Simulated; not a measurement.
## From a trial cell to the properties of RaB (WC-type structure)

The computed numbers are results of PBE, scalar-relativistic (no spin polarisation) in a plane-wave PAW code at 600 eV, Γ-centred 10×10×10 mesh, 0.05 eV Gaussian smearing. The datasets are the program's generated set soft_2.

This is a trial structure made by placing the elements on a prototype's sites, so it needn't be the stable form.

The start:

```xyz
2
Lattice="4.3446 0.0000 0.0000 -2.1723 3.7625 0.0000 0.0000 0.0000 4.2401" Properties=species:S:1:pos:R:3 pbc="T T T"
Ra    0.0000    0.0000    0.0000
B     2.1723    1.2542    2.1200
```

The first steps of the search for zero pressure:

```csv
run,level,k-mesh,kind,V (Å³/atom),P (GPa),gap on the mesh (eV)
1,PBE,6×6×4,fixed cell,34.66,-1.9,metal
```

(1) At which volume does PBE reach zero pressure?

Answer:

(1) 31.20 Å³/atom, about 10.0 % under the start.

The steps that followed:

```csv
run,level,k-mesh,kind,V (Å³/atom),P (GPa),E − E(final) (meV/atom),gap on the mesh (eV)
2,PBE,6×6×4,"shape and atoms relaxed, volume fixed",34.66,-2.2,–,metal
3,PBE,6×6×4,"shape and atoms relaxed, volume fixed",34.16,-1.9,–,metal
4,PBE,6×6×4,"shape and atoms relaxed, volume fixed",32.45,-0.9,–,metal
5,PBE,6×6×4,"shape and atoms relaxed, volume fixed",31.20,0.0,–,metal
6,PBE,10×10×10,"shape and atoms relaxed, volume fixed",31.20,0.1,0.0,metal
```

Cell and atoms are those of this level's equilibrium.

The final structure (symmetry read at 0.01 Å). The structure is hexagonal, space group P-6m2 (No. 187). The conventional cell has a = 4.358 Å, b = 4.358 Å, c = 3.793 Å, α = 90.00°, β = 90.00°, γ = 120.00°. Ra (site symmetry -6m2) has 6 B at 3.15 Å as nearest neighbours. B (site symmetry -6m2) is surrounded by 6 Ra at 3.15 Å. (Shells end 15 % past the nearest neighbour.)

```tsv
atom	site	symmetry	x	y	z
Ra	1a	-6m2	0.0000	0.0000	0.0000
B	1f	-6m2	0.6667	0.3333	0.5000
```

At the final geometry the gap, band path included, is zero (metallic). The equation of state gives B0 = 25 GPa and B0′ = 3.4. Against the elements' standard states, run alike and uncorrected, the formation energy is 1.33 eV/atom, so this structure is unstable against them at this level. The runs in the table took roughly 2 core-minutes.

**Reading the result.**

The calculation's cell holds 23 valence electrons, an odd number. Without magnetic order each band takes two, so one stays part-filled and the crystal must be a metal.

For elements this heavy, spin–orbit coupling would shift levels and gaps; it isn't included here. Spin polarisation wasn't tried.
